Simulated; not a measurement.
Question: Free-standing sheets of BaS, P-3m1 layer and P2Si, buckled pentagonal (penta-graphene)-type layer are relaxed with the unnamed program at the r²SCAN+D4 level (PAW). Aligned at the vacuum level, what band offsets and what type of junction result?

Answer: BaS: VBM -4.28, CBM -1.04 eV; P2Si: VBM -6.08, CBM -3.96 eV. Valence offset 1.80 eV (BaS higher), conduction offset 2.92 eV (P2Si lower): type II (staggered).

Natural alignment of Kohn–Sham levels: no interface dipole, strain or quasiparticle shift.

All cells were relaxed under the symmetry of their starts (and spin orders); stability against distortions was not tested throughout. Scalar-relativistic: spin–orbit coupling is off unless named, which matters more the heavier the elements. Constructed layers (a layer type filled with these elements): BaS, P-3m1 layer; P2Si, buckled pentagonal (penta-graphene)-type layer.

Potentials: the later of the program's two PAW sets.

Edges and masses are those of Kohn–Sham bands, whose gap is no quasiparticle gap.
